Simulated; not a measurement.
Input:

Input:
```yaml
crystal:
  lattice:
    - [2.0951894755, 1.2096582077, 0.8523539557]
    - [-2.0951894755, 1.2096582077, 0.8523539557]
    - [0.0, -2.4193164153, 0.8523539557]
  atoms:
    - { symbol: V, position: [0.0, 0.0, 0.0] }
kpoints:
  mp_grid: { grid: [19, 19, 19] }
basis: { xc_grid: 2 }
hamiltonian:
  xc: pbesol
  pseudopotentials: { paw: { folder: ./paw }, kind: paw }
scf:
  occupations: { method: gaussian, width: 0.1 }
relax:
  f_tol: 0.002
  max_steps: 60
  cell: { stress_tol: 0.015 }
output: { eigenvalues: true }
```

Output (shortened):

```
Pseudopotential: V, paw, valence charge 13
Functional definition: PBEsol
Crystal: 1 atoms, lattice volume = 12.962 Å³
Basis set: ecut = 420 eV, 249 PW (Γ), exchange–correlation on 36×36×36 points (8 copies of the dense FFT grid, shifted against one another)
Bands: 11, of which v1, the nominal top of the filled ones, is band 7 counted from 1 (6 counted from 0)
Symmetry: 12 space group operations
Space group: R-3m (ITA 166), of the structure as read, at distance tolerance 2.3e-5 Å
k-points: 670 of 6859
SCF iter   1: F=—  HF=-2885.590161 eV  |F-HF|=—  |Δ(HF+E_count)|=         —  Δρ=8.97e-2  dr2=9.58e-1  ethr=3.10e-3  ⟨swp⟩=4.0  Hψ=36762  notcnv=0
preconditioner: auto → none
SCF iter   2: F=—  HF=-2885.341490 eV  |F-HF|=—  |Δ(HF+E_count)|=   2.49e-1  Δρ=4.81e-2  dr2=1.85e-1  ethr=3.10e-3  ⟨swp⟩=2.1  Hψ=19778  notcnv=0  defer=140
SCF iter   3: F=—  HF=-2885.291221 eV  |F-HF|=—  |Δ(HF+E_count)|=   5.03e-2  Δρ=1.20e-2  dr2=4.68e-3  ethr=1.42e-3  ⟨swp⟩=2.7  Hψ=13863  notcnv=0  defer=140
SCF iter   4: F=—  HF=-2885.298407 eV  |F-HF|=—  |Δ(HF+E_count)|=   7.19e-3  Δρ=2.15e-3  dr2=5.00e-4  ethr=3.60e-5  ⟨swp⟩=2.0  Hψ=14235  notcnv=0  defer=137
SCF iter   5: F=—  HF=-2885.298270 eV  |F-HF|=—  |Δ(HF+E_count)|=   1.37e-4  Δρ=7.64e-5  dr2=4.04e-7  ethr=3.84e-6  ⟨swp⟩=2.7  Hψ=10827  notcnv=0  defer=137
SCF iter   6: F=—  HF=-2885.298267 eV  |F-HF|=—  |Δ(HF+E_count)|=   3.24e-6  Δρ=1.16e-5  dr2=8.72e-9  ethr=7.69e-10  ⟨swp⟩=5.5  Hψ=34085  notcnv=0
SCF iter   7: F=-2885.298267 eV  HF=-2885.298267 eV  |F-HF|=1.13e-10  |Δ(HF+E_count)|=   4.02e-9  Δρ=2.11e-6  dr2=1.88e-10  ethr=6.71e-11  ⟨swp⟩=1.3  Hψ=21378  notcnv=0
SCF 1 converged in 7 iterations: F = -2885.298267 eV  dr2 = 1.88e-10
relax step   1: F+E_penalty+E_count = -2885.29826675 eV  Δ(F+E_penalty+E_count) = +0.000e0 eV  max|allowed force component| = 0.000e0 eV/Å  Δτ_max = 0.0000 Å  P = -0.254 GPa  Ω = 12.962 Å³  (7 SCF iters, dr2 threshold 1.00e-7 eV, accepted)
Crystal: 1 atoms, lattice volume = 12.945 Å³
iter 1 solved again at ethr=6.26e-9 eV; its pass at ethr=3.10e-3 eV (dr2=8.14e-7 eV) is discarded
SCF iter   1: F=—  HF=-2885.298304 eV  |F-HF|=—  |Δ(HF+E_count)|=         —  Δρ=1.13e-4  dr2=9.82e-7  ethr=6.26e-9  ⟨swp⟩=2.0  Hψ=47195  notcnv=0
preconditioner: auto → none
SCF iter   2: F=—  HF=-2885.298303 eV  |F-HF|=—  |Δ(HF+E_count)|=   1.52e-6  Δρ=5.36e-5  dr2=1.42e-7  ethr=6.26e-9  ⟨swp⟩=2.9  Hψ=11916  notcnv=0
SCF iter   3: F=-2885.298303 eV  HF=-2885.298303 eV  |F-HF|=6.53e-9  |Δ(HF+E_count)|=   3.75e-8  Δρ=1.83e-5  dr2=1.96e-8  ethr=7.69e-10  ⟨swp⟩=5.0  Hψ=31280  notcnv=0
SCF 2 converged in 3 iterations: F = -2885.298303 eV  dr2 = 1.96e-8
relax step   2: F+E_penalty+E_count = -2885.29830268 eV  Δ(F+E_penalty+E_count) = -3.593e-5 eV  max|allowed force component| = 0.000e0 eV/Å  Δτ_max = 0.0000 Å  P = +0.000 GPa  Ω = 12.945 Å³  energy of the carried Pulay correction = +1.830e-5 eV  (3 SCF iters, …
Crystal: 1 atoms, lattice volume = 12.943 Å³
iter 1 solved again at ethr=4.84e-9 eV; its pass at ethr=3.10e-3 eV (dr2=6.29e-7 eV) is discarded
SCF iter   1: F=—  HF=-2885.298311 eV  |F-HF|=—  |Δ(HF+E_count)|=         —  Δρ=1.15e-4  dr2=7.77e-7  ethr=4.84e-9  ⟨swp⟩=2.1  Hψ=44552  notcnv=0
preconditioner: auto → none
SCF iter   2: F=—  HF=-2885.298309 eV  |F-HF|=—  |Δ(HF+E_count)|=   1.61e-6  Δρ=4.37e-5  dr2=7.40e-8  ethr=4.84e-9  ⟨swp⟩=2.1  Hψ=10304  notcnv=0
SCF iter   3: F=-2885.298309 eV  HF=-2885.298309 eV  |F-HF|=1.19e-8  |Δ(HF+E_count)|=   7.57e-9  Δρ=1.49e-5  dr2=1.46e-8  ethr=2.26e-10  ⟨swp⟩=5.0  Hψ=31403  notcnv=0
SCF 3 converged in 3 iterations: F = -2885.298309 eV  dr2 = 1.46e-8
relax step   3: F+E_penalty+E_count = -2885.29830904 eV  Δ(F+E_penalty+E_count) = -6.355e-6 eV  max|allowed force component| = 0.000e0 eV/Å  Δτ_max = 0.0000 Å  P = +0.032 GPa  Ω = 12.943 Å³  energy of the carried Pulay correction = +2.068e-5 eV  (3 SCF iters, …
Crystal: 1 atoms, lattice volume = 12.945 Å³
iter 1 solved again at ethr=1.50e-7 eV; its pass at ethr=3.10e-3 eV (dr2=1.95e-5 eV) is discarded
SCF iter   1: F=—  HF=-2885.298325 eV  |F-HF|=—  |Δ(HF+E_count)|=         —  Δρ=6.41e-4  dr2=2.47e-5  ethr=1.50e-7  ⟨swp⟩=2.1  Hψ=45111  notcnv=0
preconditioner: auto → none
SCF iter   2: F=—  HF=-2885.298316 eV  |F-HF|=—  |Δ(HF+E_count)|=   9.48e-6  Δρ=2.17e-4  dr2=1.72e-6  ethr=1.50e-7  ⟨swp⟩=1.7  Hψ=9456  notcnv=0
SCF iter   3: F=—  HF=-2885.298315 eV  |F-HF|=—  |Δ(HF+E_count)|=   2.53e-7  Δρ=5.60e-5  dr2=8.83e-8  ethr=1.32e-8  ⟨swp⟩=1.0  Hψ=7370  notcnv=0
SCF iter   4: F=-2885.298315 eV  HF=-2885.298315 eV  |F-HF|=6.74e-9  |Δ(HF+E_count)|=   1.54e-9  Δρ=8.23e-6  dr2=6.94e-9  ethr=2.84e-10  ⟨swp⟩=3.8  Hψ=19827  notcnv=0
SCF 4 converged in 4 iterations: F = -2885.298315 eV  dr2 = 6.94e-9
relax step   4: F+E_penalty+E_count = -2885.29831525 eV  Δ(F+E_penalty+E_count) = -6.215e-6 eV  max|allowed force component| = 0.000e0 eV/Å  Δτ_max = 0.0000 Å  P = +0.001 GPa  Ω = 12.945 Å³  energy of the carried Pulay correction = +1.861e-5 eV  (4 SCF iters, …
Crystal: 1 atoms, lattice volume = 12.945 Å³
iter 1 solved again at ethr=7.00e-9 eV; its pass at ethr=3.10e-3 eV (dr2=9.10e-7 eV) is discarded
SCF iter   1: F=—  HF=-2885.298318 eV  |F-HF|=—  |Δ(HF+E_count)|=         —  Δρ=1.38e-4  dr2=1.17e-6  ethr=7.00e-9  ⟨swp⟩=2.1  Hψ=44745  notcnv=0
preconditioner: auto → none
SCF iter   2: F=—  HF=-2885.298316 eV  |F-HF|=—  |Δ(HF+E_count)|=   1.81e-6  Δρ=4.59e-5  dr2=7.95e-8  ethr=7.00e-9  ⟨swp⟩=1.8  Hψ=9918  notcnv=0
SCF iter   3: F=—  HF=-2885.298316 eV  |F-HF|=—  |Δ(HF+E_count)|=   1.18e-8  Δρ=1.29e-5  dr2=6.21e-9  ethr=6.12e-10  ⟨swp⟩=1.0  Hψ=7397  notcnv=0
SCF iter   4: F=—  HF=-2885.298316 eV  |F-HF|=—  |Δ(HF+E_count)|=  3.68e-10  Δρ=6.13e-6  dr2=3.65e-9  ethr=1.55e-11  ⟨swp⟩=4.0  Hψ=20538  notcnv=0
SCF iter   5: F=-2885.298316 eV  HF=-2885.298316 eV  |F-HF|=1.36e-12  |Δ(HF+E_count)|=   1.21e-9  Δρ=2.98e-7  dr2=5.73e-12  ethr=1.55e-11  ⟨swp⟩=1.9  Hψ=23091  notcnv=0
SCF 5 converged in 5 iterations: F = -2885.298316 eV  dr2 = 5.73e-12
relax step   5: F+E_penalty+E_count = -2885.29831610 eV  Δ(F+E_penalty+E_count) = -8.480e-7 eV  max|allowed force component| = 0.000e0 eV/Å  Δτ_max = 0.0000 Å  P = +0.000 GPa  Ω = 12.945 Å³  energy of the carried Pulay correction = +1.856e-5 eV  (5 SCF iters, …
Crystal: 1 atoms, lattice volume = 12.945 Å³
iter 1 solved again at ethr=5.05e-10 eV; its pass at ethr=3.10e-3 eV (dr2=6.56e-8 eV) is discarded
SCF iter   1: F=—  HF=-2885.298297 eV  |F-HF|=—  |Δ(HF+E_count)|=         —  Δρ=5.18e-6  dr2=3.49e-10  ethr=5.05e-10  ⟨swp⟩=3.0  Hψ=59299  notcnv=0
preconditioner: auto → none
SCF iter   2: F=—  HF=-2885.298296 eV  |F-HF|=—  |Δ(HF+E_count)|=   1.42e-6  Δρ=2.72e-6  dr2=1.35e-10  ethr=2.69e-12  ⟨swp⟩=2.0  Hψ=10901  notcnv=0
SCF iter   3: F=—  HF=-2885.298296 eV  |F-HF|=—  |Δ(HF+E_count)|=  3.28e-10  Δρ=8.65e-7  dr2=7.29e-11  ethr=1.04e-12  ⟨swp⟩=2.1  Hψ=9534  notcnv=0
SCF iter   4: F=-2885.298296 eV  HF=-2885.298296 eV  |F-HF|=1.36e-12  |Δ(HF+E_count)|=  2.32e-11  Δρ=1.20e-7  dr2=6.08e-13  ethr=1.00e-12  ⟨swp⟩=2.9  Hψ=28365  notcnv=0
SCF 6 converged in 4 iterations: F = -2885.298296 eV  dr2 = 6.08e-13
relax step   6: F+E_penalty+E_count = -2885.29829608 eV  Δ(F+E_penalty+E_count) = +2.002e-5 eV  max|allowed force component| = 0.000e0 eV/Å  Δτ_max = 0.0000 Å  P = +0.000 GPa  Ω = 12.945 Å³  stress off target by 4.40e-4 GPa  SCF on the basis re-selected at …
basis re-selected at this cell: Δ(F+E_penalty+E_count) = +2.002e-5 eV, ΔP =  0.000 GPa vs the last step
SCF converged after 4 iterations
Stability not checked: this state was not tested for a lower state beside it, because too few of the mixer's solves of this state at the end of the SCF gave a …
Free energy (F): -2885.298296 eV
Harris-Foulkes:  -2885.298296 eV  (|F-HF|=1.36e-12)
Internal energy: -2885.290330 eV  (E = F + TS)
E sigma→0 (E₀):  -2885.294313 eV
Entropy (-TS):   -0.007966 eV (-7.966 meV/atom)
Fermi energy:    17.194526 eV
--- Per-component energies (eV) ---
  E_band       = -134.214550
  E_kinetic    = 296.529943
  E_local      = -953.013990  (includes V_loc(G=0)·N_el)
  E_nonlocal   = 83.393268
  E_hartree    = 398.216772
  E_xc         = -114.719478
  E_vxc        = -145.772889  (∫ρ·V_xc dr)
  E_paw        = -1099.001988  (= ΣΔE_a)
  E_vpaw       = -211.785612  (= ΣTr[D̂ρ^β])
  E_aug_tail   = 0.001160  (compensation charges beyond the density's cutoff)
  E_ewald      = -1496.845696
  E_core_change = 0.149679  (= ΣΔE_core)
  E_smearing   = -0.007966  (= −TS)
  E_closure    = 0.000000  (closes the sum)
  Σ components = -2885.298296   (vs F -2885.298296, Δ=0.00e0)
  [band-id]    e_kinetic+e_local+e_nonlocal+2·e_hartree+e_vxc+e_vpaw+e_augmentation_tail = -134.214577   (vs E_band -134.214550, Δ=-2.69e-5)
--- Forces (eV/Å), atoms counted from 1 ---
  atom   1  V      0.00000000     0.00000000     0.00000000
  max |Σ_I F_I| component: 0.0 eV/Å
--- Stress (GPa, compression-positive) ---
        0.000180       0.000000       0.000000
        0.000000       0.000180       0.000000
        0.000000       0.000000       0.000440
  P = ⅓ Tr σ = 0.0003 GPa (0.003 kbar)
--- Band table (eV; the first three rows and the last of 670) ---
  k-point 0: bands = ["-46.2087", "-19.5386", "-19.5386", "-19.5386", "10.5068", "17.6185", "17.6186", "17.6186", "19.7317", "19.7317", "38.0509"]
  k-point 1: bands = ["-46.2025", "-19.5681", "-19.5475", "-19.5389", "10.6234", "17.5674", "17.6084", "17.7038", "19.6712", "19.7351", "37.8591"]
  k-point 2: bands = ["-46.1843", "-19.6530", "-19.5732", "-19.5396", "10.9640", "17.4219", "17.5628", "17.9550", "19.5276", "19.7470", "37.2819"]
  k-point 669: bands = ["-45.8144", "-20.2425", "-20.2368", "-20.2368", "14.0275", "14.0316", "21.0564", "21.0564", "21.1251", "27.5035", "27.9084"]
--- Relaxed structure (5 steps of the walk, 5 accepted, 1 SCFs on fresh bases) ---
  F+E_penalty+E_count = -2885.29829608 eV   max|allowed force component| = 0.000e0 eV/Å   (the final SCF, on the basis selected at the relaxed cell)
  cell:  # Å, volume = 12.9448 Å³
    - [2.09183342406783, 1.2077205905021167, 0.8539832642770027]
    - [-2.09183342406783, 1.2077205905021167, 0.8539832642770027]
    - [0.0, -2.4154411809541374, 0.8539832643478485]
  atoms:
    - { symbol: V, position: [0.0, 0.0, 0.0] }
```

Cost: roughly 50 core-seconds on shared cores.

The starting cell was bcc vanadium slightly strained along a threefold axis (R-3m). The PBEsol relaxation removed the strain and ended at bcc (W type, Im-3m). No spin polarisation was allowed.

Potentials: the earlier of the program's two PAW sets. The files were generated under PBE; for other functionals the program regenerates the frozen cores, and for LDA and PBEsol the local potential too.

The program is a plane-wave DFT code.
